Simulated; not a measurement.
Input:

CsSnBr₃:
```
CELL_PARAMETERS angstrom
      5.88692     0.00000     0.00000
      0.00000     5.88692     0.00000
      0.00000     0.00000     5.88692
ATOMIC_POSITIONS crystal
  Cs 0.00000 0.00000 0.00000
  Sn 0.50000 0.50000 0.50000
  Br 0.50000 0.00000 0.50000
  Br 0.00000 0.50000 0.50000
  Br 0.50000 0.50000 0.00000
```

This is the PBE-relaxed structure.

Question: All from the unnamed program at the PBE level (PAW), unless another level is named. Predict the Bader charges.

Answer: Cs +0.88, Sn +1.12, Br -0.67 e.

Space group Pm-3m (cubic perovskite). Symmetry was held in the PBE relaxation; of distortions, only those at the zone centre were tested. Spin–orbit coupling is left out wherever it is not named.

Potentials: the later of the program's two PAW sets.
